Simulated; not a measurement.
Given:

Ag (diamond, Fd-3m), a = 6.041 Å, b = 6.041 Å, c = 6.041 Å, α = 90.00°, β = 90.00°, γ = 90.00°; the cell used has 2 atoms.

This is the PBEsol-relaxed structure.

Question: All from PBEsol (plane waves, PAW), unless another level is named. Predict the highest zone-centre frequency.

Answer: 166 cm^-1.

Question: Next, the bulk modulus (Birch–Murnaghan fit)?

Answer: 415 kbar.

The start of the workflow was typed in or built on a structure type; neither database checked (COD, Materials Project) lists it. It is not the phase usual at ambient conditions (space group No. 225). The PBEsol relaxation kept the symmetry of its start. At this level the phase is mechanically unstable. The run is not spin-polarised. As this level gives no gap, phonon frequencies hold no LO–TO term and depend on the k-mesh and smearing (Fermi–Dirac, 0.1 eV here).

Potentials: the earlier of the program's two PAW sets. The files were generated under PBE; for other functionals the program regenerates the frozen cores, and for LDA and PBEsol the local potential too.
